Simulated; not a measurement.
Name crystals whose computed values (r²SCAN in a plane-wave PAW code) fall in these windows: B₀ by P(V) fit (GPa) 23 to 28; HSE06 gap (eV) 0.85 to 1.1; gap (eV) 0.61 to 0.80.



```json
[
 {"crystal": "CsGeBr3, cubic perovskite", "B₀ by P(V) fit (GPa)": "25.9", "HSE06 gap (eV)": "0.96", "gap (eV)": "0.69"}
]
```
Others may fit too.

Standing as an ambient phase not checked: CsGeBr3, cubic perovskite. The cell was relaxed under the symmetry of its start. Spin–orbit coupling is left out wherever it is not named.

Potentials: the later of the program's two PAW sets.
